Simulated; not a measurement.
An input:

Input:
```yaml
crystal:
  lattice:
    - [4.8175276864, 2.7814009066, 1.3941449201]
    - [-4.8175276864, 2.7814009066, 1.3941449201]
    - [0.0, -5.5628018131, 1.3941449201]
  atoms:
    - { symbol: C, position: [0.2806125155, 0.553969273, 0.4169526104] }
    - { symbol: C, position: [0.7193874845, 0.446030727, 0.5830473896] }
    - { symbol: C, position: [0.4169526104, 0.2806125155, 0.553969273] }
    - { symbol: C, position: [0.5830473896, 0.7193874845, 0.446030727] }
    - { symbol: C, position: [0.553969273, 0.4169526104, 0.2806125155] }
    - { symbol: C, position: [0.446030727, 0.5830473896, 0.7193874845] }
    - { symbol: C, position: [0.9169526104, 0.053969273, 0.7806125155] }
    - { symbol: C, position: [0.0830473896, 0.946030727, 0.2193874845] }
    - { symbol: C, position: [0.7806125155, 0.9169526104, 0.053969273] }
    - { symbol: C, position: [0.2193874845, 0.0830473896, 0.946030727] }
    - { symbol: C, position: [0.053969273, 0.7806125155, 0.9169526104] }
    - { symbol: C, position: [0.946030727, 0.2193874845, 0.0830473896] }
kpoints:
  mp_grid: { grid: [11, 11, 11] }
hamiltonian:
  xc: r2scan
  pseudopotentials: { kind: paw }
scf:
  occupations: { method: gaussian, width: 0.05 }
relax:
  f_tol: 0.002
  max_steps: 60
  cell: { stress_tol: 0.03 }
output: { eigenvalues: true }
```

Problem. How many symmetry operations and irreducible k-points will the run report?

Solution. 12 operations, 146 of 1331 k-points.

Problem. With a cutoff of 500 eV, how many plane waves at Γ?

Solution. 2843.

It took roughly 4 core-minutes on shared server cores.

Space group R-3c. The start of the workflow was typed in or built on a structure type; neither database checked (COD, Materials Project) lists it. It is not the phase usual at ambient conditions (space group No. 194, 227). The r²SCAN relaxation kept the symmetry of its start; its stability against distortions is not shown here.

Potentials: the later of the program's two PAW sets.

The program is a plane-wave DFT code.
